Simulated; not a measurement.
Monolayer YB (hexagonal MBene M2B2-type, P6/mmm in the vacuum cell, 4 atoms) under equal strain ε along x and y, atoms relaxed, PBE in a plane-wave PAW code. Strained cells keep size and symmetry, so buckling is not allowed; words on stability below refer to the unstrained layer.

```csv
ε (%),tension xx (N/m)
-4,?
-2,-4.09
0,0.00
2,3.43
4,6.31
```

Question: Fit the shown tensions and predict the withheld one.

Answer: A parabola gives σ = -0.02 + 188.3ε + (-756)ε² N/m, whose slope estimates C11 + C12. At ε = -0.04 that is -8.76 N/m. The run itself gave -8.91 N/m.

The layer was typed in or built on a layer type; whether it exists free-standing was not checked. The cell was relaxed with PBE under the symmetry of its start; its stability against distortions is not shown here. The run is not spin-polarised.

Potentials: the later of the program's two PAW sets.
